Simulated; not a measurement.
An input:

Input:
```yaml
crystal:
  lattice:
    - [3.7155667384, 0.0, 0.0]
    - [0.0, 3.7155667384, 0.0]
    - [0.0, 0.0, 4.9724775472]
  atoms:
    - { symbol: N, position: [0.8959634321, 0.8959634321, 0.0] }
    - { symbol: N, position: [0.1040365679, 0.1040365679, 0.0] }
    - { symbol: N, position: [0.6040365679, 0.3959634321, 0.5] }
    - { symbol: N, position: [0.3959634321, 0.6040365679, 0.5] }
kpoints:
  mp_grid: { grid: [8, 8, 6] }
basis: { xc_grid: 2 }
hamiltonian:
  xc: lda
  pseudopotentials: { paw: { folder: ./paw }, kind: paw }
scf:
  occupations: { method: gaussian, width: 0.01 }
relax:
  f_tol: 0.01
  max_steps: 60
  cell: { stress_tol: 0.015 }
output: { eigenvalues: true }
```

Question: How many symmetry operations and irreducible k-points will the run report?

Answer: 16 operations, 60 of 384 k-points.

Question: With a cutoff of 420 eV, how many plane waves at Γ?

Answer: 1337.

It took roughly 13 core-seconds on shared server cores.

Space group P4_2/mnm. The first step of the workflow began from a Materials Project structure, measured or hypothetical; the Crystallography Open Database copy checked does not list it. It is not the usual solid phase (space group No. 205). Symmetry was held in the LDA relaxation; whether a distortion lowers the energy is not shown. The substance is a gas or liquid at ambient conditions. A crystal of weakly bound molecules computed without a dispersion correction: the cell and the soft elastic constants depend strongly on that.

Potentials: the earlier of the program's two PAW sets. The files were generated under PBE; for other functionals the program regenerates the frozen cores, and for LDA and PBEsol the local potential too.

The program is a plane-wave DFT code.
